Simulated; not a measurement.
MgSe:
```xyz
4
Lattice="4.2287 0.0000 0.0000 -2.1143 3.6621 0.0000 0.0000 0.0000 6.8128" Properties=species:S:1:pos:R:3 pbc="T T T"
Mg     2.1143     1.2207     3.3923
Mg     0.0000     2.4414     6.7987
Se     2.1143     1.2207     5.9754
Se     0.0000     2.4414     2.5690
```

Relaxed with HSE06. Special points in fractions of this cell's reciprocal vectors: Γ (0.000, 0.000, 0.000); M (0.500, 0.000, 0.000); K (0.333, 0.333, 0.000); A (0.000, 0.000, 0.500); L (0.500, 0.000, 0.500); H (0.333, 0.333, 0.500).

Task: List the band energies nearest the valence-band maximum at these points for HSE06 (plane waves, PAW).

Result: In eV from the valence-band maximum; about four levels below and three above (degenerate sets whole), none deeper than 8.9 eV; points with the same levels are listed once.

```
k                          below                          above
-  -----------------------------  -----------------------------
Γ   -0.57 -0.57 -0.08 -0.08 0.00            3.62 4.89 7.86 7.86
M        -2.07 -1.33 -1.02 -0.48                 5.09 5.63 6.14
K  -2.57 -2.57 -1.48 -1.48 -1.47            5.28 7.80 7.97 7.97
A        -0.33 -0.33 -0.33 -0.33  5.17 5.17 8.05 8.05 8.05 8.05
L        -0.95 -0.95 -0.91 -0.91            4.98 4.98 6.59 6.59
H        -2.12 -2.12 -0.61 -0.61            6.03 6.03 6.96 6.96
```

Space group P6_3mc (wurtzite). The first step of the workflow began from a Materials Project structure, measured or hypothetical; the Crystallography Open Database copy checked does not list it. COD files the formula under space group No. 225. Its standing as an ambient phase is unchecked. Symmetry was held in the HSE06 relaxation; its stability against distortions is not shown here. The hybrid was solved on a coarse mesh, the path and, where they were found, the r²SCAN edge points; its band edges are the extreme levels among these. Spin–orbit coupling is left out wherever it is not named.

Potentials: the earlier of the program's two PAW sets. The files were generated under PBE; for other functionals the program regenerates the frozen cores, and for LDA and PBEsol the local potential too.
